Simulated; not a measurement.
BeSnN2 (R-3m), relaxed with r²SCAN (plane waves, PAW): a = 3.2934 Å, b = 3.2934 Å, c = 15.7212 Å, α = 90.00°, β = 90.00°, γ = 120.00°.

| Item | Result |
|---|---|
| gap (eV) | 1.81 |
| ΔH_f (eV/atom) | -0.24 |
| B₀ by P(V) fit (GPa) | 159 |
| electron conductivity mass (mₑ) | 0.21 |

### Question
The same phase is relaxed and computed with PBEsol in the same code. What are the cell and these values now?

### Answer
a = b = 3.2910 Å, c = 15.7642 Å, α = β = 90.00°, γ = 120.00°.

- gap (eV): 1.32
- ΔH_f (eV/atom): -0.18
- B₀ by P(V) fit (GPa): 152
- electron conductivity mass (mₑ): 0.20

Typed or built starts, not in the databases checked: BeSnN2, R-3m (Sn on 3b, Be on 3a, N on 6c). All cells were relaxed under the symmetry of their starts (and spin orders); stability against distortions was not tested throughout. Scalar-relativistic: spin–orbit coupling is off unless named, which matters more the heavier the elements.

Potentials: the earlier of the program's two PAW sets. The files were generated under PBE; for other functionals the program regenerates the frozen cores, and for LDA and PBEsol the local potential too.

The program is a plane-wave DFT code.

Formation energies count from the lowest solids of the elements computed at the same level, not from gases.
